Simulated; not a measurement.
Crystals of one structure type (rock salt) and one family of elements, relaxed and computed with DFT-LDA with PAW potentials.

```tsv
crystal	V (Å³/atom)	highest Γ mode, no LO–TO term (cm⁻¹)
LiF	7.47	339
NaF	11.41	275
LiCl	15.29	?
LiBr	18.71	196
NaI	30.66	131
RbCl	32.43	132
KI	39.61	115
```

Task: Fit a straight line to ln ω against ln V and predict the withheld value.

Result: Least squares on the 6 shown rows: ln ω = -0.67 × ln V + (7.209), with a scatter of 3 %. For LiCl this gives 217. The run itself gave 228, a little outside the scatter. That doesn't mark LiCl as a special case: volume alone doesn't fix the frequency, which also depends on the ions' masses and the stiffness of the bonds.

All cells were relaxed under the symmetry of their starts (and spin orders); stability against distortions was not tested throughout. Spin–orbit coupling is left out wherever it is not named.

Potentials: the later of the program's two PAW sets.
